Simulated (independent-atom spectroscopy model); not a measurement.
**Ion backscattering of CaMg₆Cd**

Material: CaMg₆Cd, density 2.511 g/cm³ (from a DFT-relaxed cell). Simulated ion backscattering from a thin film (Rutherford cross sections with L'Ecuyer screening, mean atomic weights, no energy loss or resonances); ideal resolution, and atoms about as light as the ion give no peak.

Conditions: 3 MeV ⁷Li ions, scattering angle 165°.

```
energy (keV)  assignment  relative intensity  kinematic factor  cross section (b/sr)
         932          Mg                32.2            0.3108                 0.163
        1496          Ca                16.6            0.4988                 0.504
        2346          Cd               100.0            0.7821                  3.04
```
